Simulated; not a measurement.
## Is this Y2AlN3 stable against decomposition?

Level of theory: DFT PBE, scalar-relativistic, plane waves, PAW. Settings: cutoff 420 eV, Γ-centred meshes spaced at most about 0.3 Å⁻¹ (2π included), Gaussian smearing. No spin polarisation.

The zero of energy is the elements' standard structures at the same level (N₂ as a molecule); no fitted shifts are applied.

These are static total energies at zero pressure.

The competitors are the elements and 11 reference phases of this chemical system (from databases or known types, among them AlN, Y2Al, Y2AlN3, Y3Al, Y3Al2, Y5Al3, YAl, YAl2), relaxed at the same level; other known phases may be missing.

The candidate was reached from: Y and Al ordered on zinc blende sites.

```cif
data_structure
_symmetry_space_group_name_H-M 'P3m1'
_symmetry_Int_Tables_number 156
_cell_length_a 3.5318
_cell_length_b 3.5318
_cell_length_c 8.7858
_cell_angle_alpha 90.000
_cell_angle_beta 90.000
_cell_angle_gamma 120.000
_cell_volume 94.91
loop_
_atom_site_label
_atom_site_type_symbol
_atom_site_symmetry_multiplicity
_atom_site_Wyckoff_symbol
_atom_site_fract_x
_atom_site_fract_y
_atom_site_fract_z
_atom_site_occupancy
Y1 Y 1 b 0.33333 0.66667 0.01469 1
Y2 Y 1 c 0.66667 0.33333 0.65437 1
Al1 Al 1 a 0.00000 0.00000 0.32542 1
N1 N 1 a 0.00000 0.00000 0.11110 1
N2 N 1 c 0.66667 0.33333 0.39058 1
N3 N 1 b 0.33333 0.66667 0.75385 1
```

Question: Into what would it decompose?

Answer: Its formation energy is -1.198 eV/atom. The lowest competing mixture at this composition is this:

| phase | space group | source | share of atoms | ΔE_f (eV/atom) |
| --- | --- | --- | --- | --- |
| AlN | P6_3mc (No. 186) | COD | 0.3333 | -1.368 |
| YN | Fm-3m (No. 225) | textbook type | 0.6667 | -1.699 |

The mixture lies at -1.589 eV/atom, and the candidate lies 0.39 eV/atom above it. The candidate matches no cell in the subsets of the Crystallography Open Database and the Materials Project at hand. A phase this far over the hull is unlikely to be made.
